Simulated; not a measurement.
## Is this Zn2S stable against decomposition?

Theory: DFT PBE, scalar-relativistic, plane waves, PAW. Settings: cutoff 420 eV, Γ-centred meshes spaced at most about 0.3 Å⁻¹, and about 0.25 Å⁻¹ or finer for metals (2π included), Gaussian smearing. No spin polarisation.

The zero of energy is the elements' standard structures at the same level; no fitted shifts are applied.

These are static total energies at zero pressure. The reference form of S is held partly by dispersion forces, which this level lacks.

The competitors are the elements and 3 reference phases of this chemical system (from databases or known types: ZnS, ZnS2, ZnS3), relaxed at the same level; other known phases may be missing.

The candidate was reached from: Tl2Pt type (I4/mcm).

```cif
data_structure
_symmetry_space_group_name_H-M 'I4/mcm'
_symmetry_Int_Tables_number 140
_cell_length_a 6.4740
_cell_length_b 6.4740
_cell_length_c 5.0198
_cell_angle_alpha 90.000
_cell_angle_beta 90.000
_cell_angle_gamma 90.000
_cell_volume 210.39
loop_
_atom_site_label
_atom_site_type_symbol
_atom_site_symmetry_multiplicity
_atom_site_Wyckoff_symbol
_atom_site_fract_x
_atom_site_fract_y
_atom_site_fract_z
_atom_site_occupancy
Zn1 Zn 8 h 0.86725 0.63275 0.50000 1
S1 S 4 c 0.00000 0.00000 0.50000 1
```

Problem. Into what would it decompose?

Solution. Its formation energy is 0.101 eV/atom. The lowest competing mixture at this composition is this:

```
phase      space group   source  share of atoms  ΔE_f (eV/atom)
   Zn                -  element          0.3333         -0.0039
  ZnS  F-43m (No. 216)      COD          0.6667          -0.822
```

The lowest database cell of Zn (-0.0039) lies slightly below the reference, hence the non-zero entry.

The mixture lies at -0.549 eV/atom, and the candidate lies 0.65 eV/atom above it. The candidate matches no cell in the subsets of the Crystallography Open Database and the Materials Project at hand. A phase this far over the hull is unlikely to be made.
